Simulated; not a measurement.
GeMo (NiAs type, P6_3/mmc) at seven volumes, the unnamed program at the PBE level (PAW), shape and atoms relaxed at each. One row is withheld.

```json
[
 {"V (Å³/atom)": "14.611", "P (GPa)": "17.68"},
 {"V (Å³/atom)": "15.093", "P (GPa)": "10.99"},
 {"V (Å³/atom)": "15.574", "P (GPa)": "5.50"},
 {"V (Å³/atom)": "16.056", "P (GPa)": "0.00"},
 {"V (Å³/atom)": "16.538", "P (GPa)": "-4.70"},
 {"V (Å³/atom)": "17.019", "P (GPa)": "?"},
 {"V (Å³/atom)": "17.501", "P (GPa)": "-12.07"}
]
```

Fit the shown pressures and predict the withheld one.

P = (3/2)B₀(x^(7/2) − x^(5/2))[1 + (3/4)(B′ − 4)(x − 1)] with x = (V₀/V)^(2/3). Least squares on the six rows gives V₀ = 16.062 Å³/atom, B₀ = 162 GPa, B′ = 3.09. At V = 17.019, x = 0.9622 and P = -8.57 GPa. The run itself gave -8.70 GPa.

The cell is a constructed one: a structure type filled with these elements; neither database checked (COD, Materials Project) lists it. Its standing as an ambient phase is unchecked. Symmetry was held in the PBE relaxation; its stability against distortions is not shown here. The run is not spin-polarised.

Potentials: the later of the program's two PAW sets.
